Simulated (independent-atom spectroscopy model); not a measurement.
**X-ray reflectivity of NbN / TiO₂ / Si**

Simulated: specular X-ray reflectivity by Parratt recursion with Névot-Croce roughness and Henke factors; no beam divergence or background; θ is the grazing angle of incidence, not 2θ. Photon energy 6930.3 eV; layers from the top.

| layer | density (g/cm³) | thickness (nm) | roughness of its top (nm) |
| --- | --- | --- | --- |
| NbN | 7.82 | 3.59 | 0.93 |
| TiO₂ | 3.84 | 11.4 | 0.75 |
| Si | 2.33 | substrate | 0.45 |

```
θ (°)  log₁₀ R
  0.1    -0.02
 0.15    -0.03
  0.2    -0.04
 0.25    -0.06
  0.3    -0.14
 0.35    -0.31
  0.4    -0.62
 0.45    -0.98
  0.5    -1.10
 0.55    -1.14
  0.6    -1.25
 0.65    -1.43
  0.7    -1.68
 0.75    -1.92
  0.8    -2.06
 0.85    -2.13
  0.9    -2.20
 0.95    -2.35
    1    -2.59
 1.05    -2.91
  1.1    -3.27
 1.15    -3.47
  1.2    -3.51
 1.25    -3.57
  1.3    -3.76
 1.35    -4.13
  1.4    -4.85
 1.45    -5.86
  1.5    -4.99
 1.55    -4.79
  1.6    -4.94
 1.65    -5.50
  1.7    -6.53
 1.75    -5.31
  1.8    -4.91
 1.85    -4.78
  1.9    -4.83
 1.95    -5.04
    2    -5.45
 2.05    -6.19
  2.1    -6.16
 2.15    -5.67
  2.2    -5.48
 2.25    -5.48
  2.3    -5.62
 2.35    -5.91
  2.4    -6.42
 2.45    -7.29
  2.5    -7.07
 2.55    -6.62
  2.6    -6.46
 2.65    -6.45
  2.7    -6.53
 2.75    -6.66
  2.8    -6.83
 2.85    -7.01
  2.9    -7.18
 2.95    -7.29
    3    -7.31
 3.05    -7.27
```

The reflectivity stays below one half from 0.35° on. Away from its ends the grid shows 5 minima deeper than 0.02 in log₁₀ R, and log₁₀ R is -7.3 at 3.05°.
